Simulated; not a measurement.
MoAs₂ in space group C2/m (No. 12; Mo on 4i, As on 4i, As on 4i) under volume change, plane-wave PAW PBEsol, shape and atoms relaxed at each volume.

```csv
V (Å³/atom),E − E(relaxed) (meV/atom),P (GPa)
15.063,77.0,18.08
15.559,32.2,11.01
16.056,…,…
16.552,0.0,0.00
17.049,…,…
17.545,25.5,-7.78
18.042,54.4,-10.73
```

Some entries are withheld; supply them.


- 17.049, E − E(relaxed) (meV/atom): 6.7
- 17.049, P (GPa): -4.23
- 16.056, E − E(relaxed) (meV/atom): 7.6
- 16.056, P (GPa): 5.04

What does a third-order Birch–Murnaghan fit give for V₀, B₀ and B′?

V₀ = 16.55 Å³/atom, B₀ = 153 GPa, B′ = 4.8.

The first step of the workflow began from a Materials Project structure, measured or hypothetical; the Crystallography Open Database copy checked does not list it. COD files the formula under space group No. 5. Whether it is the stable phase at ambient conditions was not checked. The cell was relaxed with PBEsol under the symmetry of its start; its stability against distortions is not shown here. No spin polarisation was allowed.

Potentials: the later of the program's two PAW sets.
